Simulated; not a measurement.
Consider the following.

Zr2InCo2:
```
CELL_PARAMETERS angstrom
      7.20477     0.00000     0.00000
      0.00000     7.20477     0.00000
      0.00000     0.00000     3.36557
ATOMIC_POSITIONS crystal
  Zr 0.67272 0.17272 0.50000
  Zr 0.32728 0.82728 0.50000
  Zr 0.82728 0.67272 0.50000
  Zr 0.17272 0.32728 0.50000
  In 0.00000 0.00000 0.00000
  In 0.50000 0.50000 0.00000
  Co 0.38281 0.11719 0.00000
  Co 0.61719 0.88281 0.00000
  Co 0.88281 0.38281 0.00000
  Co 0.11719 0.61719 0.00000
```
The run is spin-polarised; directions of the spins, atom by atom: ↓ ↓ ↓ ↓ 0 0 ↑ ↑ ↑ ↑.

This is the r²SCAN-relaxed structure.

All from the unnamed program at the r²SCAN level (PAW), unless another level is named. Predict the density of states at the Fermi level.

0.45 states/eV per atom (mean over ±0.08 eV).

Give the formation energy from the elements (no fitted shifts).

-0.34 eV/atom.

Space group P4/mbm. The first step of the workflow began from a Materials Project structure, measured or hypothetical; the Crystallography Open Database copy checked does not list it. Its standing as an ambient phase is unchecked. Symmetry was held in the r²SCAN relaxation, as lowered by the spin order; whether a distortion lowers the energy is not shown. The final state is ferrimagnetic, chosen from 2 collinear starts compared on coarse meshes (ties went to the first, and starts can fall back to one state), not a proven ground state. The program gave a warning on the electronic state, which may not be the lowest. The references are the lowest solids computed at this level, not always the standard phases. Scalar-relativistic: spin–orbit coupling is off unless named, which matters more the heavier the elements.

Potentials: the later of the program's two PAW sets.
